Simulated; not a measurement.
A comparison from first-principles data. The layers that confine heat around a phase-change memory cell, and thermal barrier coatings, want the lowest attainable thermal conductivity.

MgO serves as the reference. High-temperature limit of the Cahill–Pohl model. A layer 5 nm thick carries 1 GW/m².

Where the numbers come from: v_l, v_t, Young's modulus: PBE, elastic tensor, Hill average; volume per atom: PBE, relaxed cell; gap: PBE.

Started from generated or typed cells, with no claim that the phase is known: 4H-GaN. Runs started from generated or typed cells of the structure named: AlN; ZnS. The MgO run started from a generated cinnabar-type cell and relaxed to rock salt. Over 15 meV/atom above the lowest phase of their formula at hand: AlN (24 meV/atom, r²SCAN). Spin–orbit coupling is left out unless named; it moves the gap of 4H-GaN by under 0.05 eV.

The figures follow from the printed values by these rules: κ_min = k_B n^(2/3)(v_l + 2v_t)/2.48 = 0.5567 (v_l + 2v_t)/V^(2/3); drop = flux × thickness/κ_min; relative value = κ_min/κ_min,ref.

```
crystal                     v_l (km/s)  v_t (km/s)  V (Å³/atom)  Young's modulus (GPa)  E_g (eV)  κ_min (W/(m·K))  temperature drop (K)  κ_min (relative)
--------------------------  ----------  ----------  -----------  ---------------------  --------  ---------------  --------------------  ----------------
MgO (rock salt), reference        9.36        5.80         9.62                    278      4.46            2.580                   1.9              1.00
K2S (anti-fluorite)               4.21        2.34        34.63                   24.7      2.32            0.466                    11              0.18
AlN (zinc blende)                10.51        6.13        10.67                    298      3.31            2.615                   1.9              1.01
4H-GaN                            7.24        4.18        11.76                    259      1.62            1.679                   3.0              0.65
ZnS (zinc blende)                 5.33        2.88        20.16                   86.1      2.02            0.833                   6.0              0.46
TiO2 (anatase)                    8.20        3.83        11.67                    152      2.12            1.716                   2.9              0.67
```

Q: One entry in the column «κ_min (relative)» was worked out wrongly. Which, and what should it be?

A: The row of ZnS shows 0.46. From its own inputs, relative κ_min: 0.833/2.580 = 0.32. The other rows agree with the rules.

With the correction: Ranking by relative κ_min, lowest first: K2S (0.18 ± 0.0080), ZnS (0.32 ± 0.014), 4H-GaN (0.65 ± 0.029) ≈ TiO2 (0.67 ± 0.029), MgO (1.00 ± 0.044) ≈ AlN (1.01 ± 0.045). The ± follows from allowances picked for this note (v_l 5 %, v_t 5 %, volume per atom 4 %), carried to first order and added in quadrature, each row's own inputs moving alone; ≈ joins neighbours closer than their two ± added in quadrature. On this figure 4 of 5 candidates do clearly better than the reference.

κ_min estimates the floor for disordered forms near or above the Debye temperature; it is no prediction for the crystal, which as a rule conducts more, and far more where bonds are stiff. Only crystals with gaps over 1.2 eV at this level were drawn, so that electrons carry little heat when undoped. Where several phases of a formula are at hand, those over 0.1 eV/atom above the lowest were not drawn (by r²SCAN where it compared them, else by the largest value; a layered or molecular lowest phase counts only with a dispersion term); other phases could lie lower still. Crystals of Pb, Bi, Tl or Hg, those whose gap spin–orbit coupling moves by over 0.3 eV, and those of Te, I or Sb with no such test at hand were not drawn. The rows are a sample and no shortlist: familiar crystals first, some related and some not, whatever their agreement with measurement; tables with many equal figures were not kept. Limits of the draw: no hydrogen; for moduli and speeds, an anisotropy index under 2.5, no layered crystals; no unfamiliar magnets, and cubic perovskites only if shown or known to be stable. As a rule kept out of such tables: 4f compounds, open-shell compounds run without a Hubbard term, cells found unstable in the tests at hand, cells close to a higher symmetry, and runs set to a pressure or over 12 % in volume from the crystal's fullest run.
